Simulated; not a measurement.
## rocksalt-structured PaS

The computed numbers are results of PBE+U (U_eff = 3 eV on Pa 5f), scalar-relativistic (collinear spin) in a plane-wave PAW code at 420 eV, 6×6×6 k-mesh, Gaussian smearing of 0.05 eV. The datasets are the program's generated set soft_2.

```
Pa S
1.0
     0.00000    2.81986    2.81986
     2.81986    0.00000    2.81986
     2.81986    2.81986    0.00000
Pa S
1 1
Cartesian
  2.8199 2.8199 2.8199
  0.0000 0.0000 0.0000
```

The cell was built from a prototype; rock salt is the usual structure of such lanthanide and actinide compounds.

Starting moments: Pa 1.0 μB on each such atom, all parallel.

The open shells were started in several ways at this geometry.

Q: Which starts reach the lowest state found, and how high do the others end?
- carried from the relaxation
- from atoms, symmetry kept, no search for lower states
- from atoms, default search
- typed occupation matrices (real harmonics drawn at random), symmetry off
- typed occupation matrices (random orbitals), symmetry off
- from atoms, wider search

A: 
```tsv
start	above the lowest (meV/atom)	gap on the mesh (eV)	P (GPa)	largest spin moment (μB)	natural occupations	electrons by representation
carried from the relaxation	0.0	metal	0.2	0.96	Pa1 up: 0.05 0.05 0.05 0.09 0.09 0.11 0.95; Pa1 down: 0.02 0.03 0.03 0.04 0.06 0.07 0.07	0.3 in T1u, 1.0 in T2u
from atoms, symmetry kept, no search for lower states	230.7	metal	-7.8	0.40	Pa1 up: 0.07 0.14 0.14 0.14 0.18 0.18 0.18; Pa1 down: 0.05 0.05 0.05 0.07 0.11 0.11 0.11	0.6 in T1u, 0.4 in T2u
from atoms, default search	0.0	metal	0.2	0.96	Pa1 up: 0.05 0.05 0.05 0.09 0.09 0.11 0.95; Pa1 down: 0.02 0.03 0.03 0.04 0.06 0.07 0.07	0.3 in T1u, 1.0 in T2u
typed occupation matrices (real harmonics drawn at random), symmetry off	56.8	metal	1.6	0.96	Pa1 up: 0.05 0.05 0.05 0.08 0.08 0.08 0.98; Pa1 down: 0.03 0.03 0.03 0.03 0.06 0.06 0.06	1.0 in A2u
typed occupation matrices (random orbitals), symmetry off	0.0	metal	0.2	0.96	Pa1 up: 0.05 0.05 0.05 0.09 0.09 0.11 0.95; Pa1 down: 0.02 0.03 0.03 0.04 0.06 0.07 0.07	0.3 in T1u, 1.0 in T2u
from atoms, wider search	0.0	metal	0.2	0.96	Pa1 up: 0.05 0.05 0.05 0.09 0.09 0.11 0.95; Pa1 down: 0.02 0.03 0.03 0.04 0.06 0.07 0.07	0.3 in T1u, 1.0 in T2u
```

4 of 6 starts end within 2 meV/atom of the lowest state.

Representations are the program's labels for the first open shell's part-filled spin channel, by the site's point group or the nearest higher one; shares under 0.25 are left out.

«typed occupation matrices (real harmonics drawn at random), symmetry off» didn't keep its typed occupations; «typed occupation matrices (random orbitals), symmetry off» didn't keep its typed occupations

«from atoms, symmetry kept, no search for lower states» was flagged as a possible saddle point

Of the lowest state: With a Hubbard U or exact exchange the result depends on the state in which the open shell ends, and a lower one can't be excluded. These numbers lack spin–orbit coupling. The order of the orbitals lowers the symmetry, along an axis that is one of several equivalent ones. Site moments are of spin, integrated over atomic spheres. A U this large suits insulating oxides and halides; in metallic or weakly ionic compounds it tends to overlocalise the f shell and to swell the cell, often by several per cent. Moments, order and f weight that it makes in a metal aren't predictions. The k-mesh is coarse, so small energy differences aren't converged.

Time and hardware: 7 of the runs behind this (inputs of 2 to 4 atoms) took 4.8 s to 4.4 min of wall time each (median 33 s), on 2 threads (processor not recorded). The program was a development build.
